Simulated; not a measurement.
Consider the following.

CrN$_{2}$:
```cif
data_Cr2N4
_chemical_formula_sum 'Cr2 N4'
_space_group_name_H-M_alt 'P 1'
_space_group_IT_number 1
_cell_length_a 3.85473
_cell_length_b 4.74382
_cell_length_c 2.73862
_cell_angle_alpha 90.000
_cell_angle_beta 90.000
_cell_angle_gamma 90.000
loop_
_space_group_symop_operation_xyz
  'x, y, z'
loop_
_atom_site_label
_atom_site_type_symbol
_atom_site_fract_x
_atom_site_fract_y
_atom_site_fract_z
_atom_site_occupancy
Cr1 Cr 0.50000 0.50000 0.50000 1
Cr2 Cr 0.00000 0.00000 0.00000 1
N1 N 0.63537 0.08968 0.50000 1
N2 N 0.36463 0.91032 0.50000 1
N3 N 0.13537 0.41032 0.00000 1
N4 N 0.86463 0.58968 0.00000 1
```
The run is spin-polarised; directions of the spins, atom by atom: ↑ ↑ 0 0 0 0.

This is the PBEsol-relaxed structure.

**Question.** All from plane-wave PAW PBEsol, unless another level is named. Predict the electronic character.

**Answer.** metallic (no gap).

**Question.** And the density of states at the Fermi level?

**Answer.** 0.17 states/eV per atom (mean over ±0.08 eV).

**Question.** Next, the formation energy from the elements (no fitted shifts)?

**Answer.** -0.18 eV/atom.

Space group Pnnm. The workflow started from a Materials Project entry (that database holds measured and hypothetical structures alike); the Crystallography Open Database copy checked does not list it. Its standing as an ambient phase is unchecked. The PBEsol relaxation kept the symmetry of its start; whether a distortion lowers the energy is not shown. Magnetic state: ferromagnetic, chosen from 5 collinear starts compared on coarse meshes (ties went to the first, and starts can fall back to one state), not a proven ground state. No Hubbard U is applied. The references are the lowest solids computed at this level, not always the standard phases (solids in place of the gases).

Potentials: the later of the program's two PAW sets.
